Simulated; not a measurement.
**Is this NbIn4P3 stable against decomposition?**

These are results of DFT PBE, scalar-relativistic, plane waves, PAW, not measurements. All cells share a 420 eV cutoff and Γ-centred k meshes spaced at most about 0.3 Å⁻¹ (about 0.25 or finer for metals, 2π included). Cells run with spin keep no moment; the others have no spin polarisation.

Formation energies are uncorrected and refer to the elements' standard structures at the same level. The references include black phosphorus.

All energies are static (0 K, no zero-point motion). The reference form of P is held partly by dispersion forces, which this level lacks.

The competitors are the elements and 10 reference phases of this chemical system (from databases or known types, among them InP, InP3, Nb2P, Nb3In, Nb3P, Nb5P3, Nb7P4, NbIn), relaxed at the same level; other known phases may be missing.

The candidate was reached from: random cell.

```cif
data_structure
_symmetry_space_group_name_H-M 'P6/mmm'
_symmetry_Int_Tables_number 191
_cell_length_a 4.8009
_cell_length_b 4.8009
_cell_length_c 10.8379
_cell_angle_alpha 90.000
_cell_angle_beta 90.000
_cell_angle_gamma 120.000
_cell_volume 216.33
loop_
_atom_site_label
_atom_site_type_symbol
_atom_site_symmetry_multiplicity
_atom_site_Wyckoff_symbol
_atom_site_fract_x
_atom_site_fract_y
_atom_site_fract_z
_atom_site_occupancy
Nb1 Nb 1 a 0.00000 0.00000 0.00000 1
In1 In 2 d 0.33333 0.66667 0.50000 1
In2 In 2 e 0.00000 0.00000 0.74106 1
P1 P 2 c 0.33333 0.66667 0.00000 1
P2 P 1 b 0.00000 0.00000 0.50000 1
```

Task: Is it stable, and against what?

Result: Not stable. Its formation energy is 0.445 eV/atom. The lowest competing mixture at this composition is this:

| phase | space group | source | share of atoms | ΔE_f (eV/atom) |
| --- | --- | --- | --- | --- |
| In | - | element | 0.2500 | -0.0017 |
| InP | F-43m (No. 216) | Materials Project | 0.5000 | -0.245 |
| NbP | I4_1md (No. 109) | Materials Project | 0.2500 | -1.039 |

The lowest database cell of In (-0.0017) lies slightly below the reference, hence the non-zero entry.

The mixture lies at -0.383 eV/atom, and the candidate lies 0.83 eV/atom above it. The candidate matches no cell in the subsets of the Crystallography Open Database and the Materials Project at hand. A phase this far over the hull is unlikely to be made. Shaken at random and relaxed again it fell by 0.59 eV/atom, so it probably isn't a firm minimum.
